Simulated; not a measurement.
Input file for the program:

Input:
```yaml
crystal:
  lattice:
    - [2.531034277, 0.0, 0.0]
    - [-1.2655171385, 2.1919399817, 0.0]
    - [0.0, 0.0, 8.2530466474]
  atoms:
    - { symbol: Cu, position: [0.0, 0.0, 0.0] }
    - { symbol: Cu, position: [0.0, 0.0, 0.5] }
    - { symbol: Cu, position: [0.3333333333, 0.6666666667, 0.25] }
    - { symbol: Cu, position: [0.6666666667, 0.3333333333, 0.75] }
kpoints:
  mp_grid: { grid: [18, 18, 5] }
  band_path:
    path:
      - [[0.0, 0.0, 0.0], [0.5, 0.0, 0.0], [0.3333333333, 0.3333333333, 0.0], [0.0, 0.0, 0.0], [0.0, 0.0, 0.5], [0.5, 0.0, 0.5], [0.3333333333, 0.3333333333, 0.5], [0.0, 0.0, 0.5]]  # Γ-M-K-Γ-A-L-H-A
      - [[0.5, 0.0, 0.5], [0.5, 0.0, 0.0]]  # L-M
      - [[0.3333333333, 0.3333333333, 0.5], [0.3333333333, 0.3333333333, 0.0]]  # H-K
    npoints: 12
hamiltonian:
  xc: r2scan
  pseudopotentials: { kind: paw }
scf:
  n_extra_bands: 8
  convergence: { dr2_threshold: 0.0000000001 }
  occupations: { method: gaussian, width: 0.1 }
checkpoint: { write: metal.run }
output:
  forces: true
  stress: true
  eigenvalues: true
  cutoff_correction: 700 eV
  dos:
    e_range: [-15.0, 12.0]
    de: 0.05
    nscf_kmesh: { grid: [28, 28, 8] }
    projected: { site_lists: { cell: [Cu] } }
```

Output (shortened):

```
Pseudopotential: Cu, paw, valence charge 19
Functional definition: r2SCAN
Crystal: 4 atoms, lattice volume = 45.787 Å³
Basis set: ecut = 500 eV, 1165 PW (Γ), exchange–correlation on 80×80×256 points (64 copies of the dense FFT grid, shifted against one another)
Bands: 46, of which v1, the nominal top of the filled ones, is band 38 counted from 1 (37 counted from 0)
Symmetry: 24 space group operations
Space group: P63/mmc (ITA 194), of the structure as read, at distance tolerance 3.6e-5 Å
k-points: 111 of 1620
SCF iter   1: F=—  HF=-26525.003842 eV  |F-HF|=—  |Δ(HF+E_count)|=         —  Δρ=4.02e-2  dr2=4.04e-1  dr2_τ=2.94e-3  ethr=1.77e-3  ⟨swp⟩=5.0  Hψ=16181  notcnv=0  defer=50
preconditioner: auto → Kerker (q_TF=auto, 2.969 Å⁻¹)
SCF iter   2: F=—  HF=-26524.959622 eV  |F-HF|=—  |Δ(HF+E_count)|=   4.42e-2  Δρ=1.07e-2  dr2=1.80e-2  dr2_τ=4.74e-3  ethr=5.32e-4  ⟨swp⟩=2.0  Hψ=8880  notcnv=0  defer=285
SCF iter   3: F=—  HF=-26524.937267 eV  |F-HF|=—  |Δ(HF+E_count)|=   2.24e-2  Δρ=9.47e-3  dr2=2.74e-2  dr2_τ=1.70e-4  ethr=2.37e-5  ⟨swp⟩=2.0  Hψ=9641  notcnv=0  defer=285
SCF iter   4: F=—  HF=-26524.930481 eV  |F-HF|=—  |Δ(HF+E_count)|=   6.79e-3  Δρ=1.83e-3  dr2=1.19e-3  dr2_τ=5.69e-5  ethr=2.37e-5  ⟨swp⟩=1.6  Hψ=6241  notcnv=0  defer=285
SCF iter   5: F=—  HF=-26524.931407 eV  |F-HF|=—  |Δ(HF+E_count)|=   9.26e-4  Δρ=3.04e-3  dr2=2.74e-3  dr2_τ=1.68e-5  ethr=1.57e-6  ⟨swp⟩=2.1  Hψ=9105  notcnv=0  defer=285
SCF iter   6: F=—  HF=-26524.931010 eV  |F-HF|=—  |Δ(HF+E_count)|=   3.97e-4  Δρ=6.82e-4  dr2=1.61e-4  dr2_τ=1.52e-6  ethr=1.57e-6  ⟨swp⟩=2.0  Hψ=7143  notcnv=0  defer=285
SCF iter   7: F=—  HF=-26524.930991 eV  |F-HF|=—  |Δ(HF+E_count)|=   1.86e-5  Δρ=1.31e-4  dr2=7.22e-6  dr2_τ=3.78e-8  ethr=2.12e-7  ⟨swp⟩=2.1  Hψ=6630  notcnv=0  defer=285
SCF iter   8: F=—  HF=-26524.930998 eV  |F-HF|=—  |Δ(HF+E_count)|=   6.48e-6  Δρ=2.29e-5  dr2=2.38e-7  dr2_τ=2.18e-9  ethr=9.51e-9  ⟨swp⟩=2.2  Hψ=6956  notcnv=0  defer=285
SCF iter  12: F=-26524.931000 eV  HF=-26524.931000 eV  |F-HF|=7.28e-12  |Δ(HF+E_count)|=  8.00e-11  Δρ=2.13e-7  dr2=1.48e-11  dr2_τ=2.00e-13  ethr=1.00e-12  ⟨swp⟩=8.2  Hψ=21001  notcnv=0
SCF 1 converged in 12 iterations: F = -26524.931000 eV  dr2 = 1.48e-11
NSCF: frozen V_eff on 111 k-points
NSCF: frozen V_eff on 400 k-points
SCF converged after 12 iterations
Free energy (F): -26524.931000 eV
Harris-Foulkes:  -26524.931000 eV  (|F-HF|=7.28e-12)
Internal energy: -26524.922588 eV  (E = F + TS)
E sigma→0 (E₀):  -26524.926794 eV
Entropy (-TS):   -0.008412 eV (-2.103 meV/atom)
Estimated correction to a cutoff of 700 eV: -0.003115 eV
Fermi energy:    17.211742 eV
--- Per-component energies (eV) ---
  E_band       = -1499.804065
  E_kinetic    = 1200.100906
  E_local      = -16013.354932  (includes V_loc(G=0)·N_el)
  E_nonlocal   = 1581.531827
  E_hartree    = 7079.961598
  E_xc         = -335.714815
  E_vxc        = -499.471401  (∫ρ·V_xc dr)
  E_paw        = -6712.506392  (= ΣΔE_a)
  E_vpaw       = -1964.497811  (= ΣTr[D̂ρ^β])
  E_aug_tail   = 0.000603  (compensation charges beyond the density's cutoff)
  E_vtau       = 35.963230  (kinetic-family band-sum trace: ∫τ·v_τ [+ j·A + Jᵃ·Aᵃ] dr)
  E_ewald      = -13323.736950
  E_core_change = -1.204432  (= ΣΔE_core)
  E_smearing   = -0.008412  (= −TS)
  E_closure    =  0.000000  (closes the sum)
  Σ components = -26524.931000   (vs F -26524.931000, Δ=0.00e0)
  [band-id]    e_kinetic+e_local+e_nonlocal+2·e_hartree+e_vxc+e_vpaw+e_augmentation_tail+e_vtau = -1499.804383   (vs E_band -1499.804065, Δ=-3.19e-4)
--- Forces (eV/Å), atoms counted from 1 ---
  atom   1  Cu     0.00000000     0.00000000     0.00000000
  atom   2  Cu     0.00000000     0.00000000     0.00000000
  atom   3  Cu     0.00000000     0.00000000     0.00000000
  atom   4  Cu     0.00000000     0.00000000     0.00000000
  max |Σ_I F_I| component: 0.0 eV/Å
--- Stress (GPa, compression-positive) ---
        0.003855       0.000000       0.000000
        0.000000       0.003855       0.000000
        0.000000       0.000000      -0.004780
  P = ⅓ Tr σ = 0.0010 GPa (0.010 kbar)
--- Band table (eV; the first three rows and the last of 111) ---
  k-point 0: bands = ["-99.2754", "-99.2708", "-99.2609", "-99.2563", "-55.1550", "-55.0966", "-55.0886", "-55.0465", "-55.0465", "-55.0412", "-55.0412", "-55.0301", "-55.0301", "-55.0298", "-55.0248", "-55.0248", "7.2615", "9.5223", "9.5282", "11.8155", …
  k-point 1: bands = ["-99.2750", "-99.2714", "-99.2603", "-99.2566", "-55.1520", "-55.1123", "-55.0729", "-55.0461", "-55.0461", "-55.0419", "-55.0419", "-55.0329", "-55.0294", "-55.0294", "-55.0252", "-55.0252", "7.3589", "8.7593", "10.3438", "11.7587", …
  k-point 2: bands = ["-99.2741", "-99.2727", "-99.2589", "-99.2576", "-55.1432", "-55.1295", "-55.0556", "-55.0450", "-55.0450", "-55.0435", "-55.0435", "-55.0418", "-55.0279", "-55.0279", "-55.0263", "-55.0263", "7.6486", "8.1215", "11.0705", "11.5437", …
  k-point 110: bands = ["-99.2588", "-99.2588", "-99.2489", "-99.2489", "-55.1250", "-55.1250", "-55.1192", "-55.1117", "-55.1080", "-55.1080", "-55.0921", "-55.0921", "-55.0683", "-55.0607", "-55.0607", "-55.0607", "12.8812", "12.8812", "12.9511", "13.0007", …
```

Cost: roughly 70 core-seconds on shared cores.

Space group P6_3/mmc (dhcp (α-La type)). The workflow started from a Materials Project entry (that database holds measured and hypothetical structures alike); the Crystallography Open Database copy checked does not list it. It is not the phase usual at ambient conditions (space group No. 225). The cell was relaxed with r²SCAN under the symmetry of its start; its stability against distortions is not shown here. No spin polarisation was allowed.

Potentials: the later of the program's two PAW sets.

The program is a plane-wave DFT code.
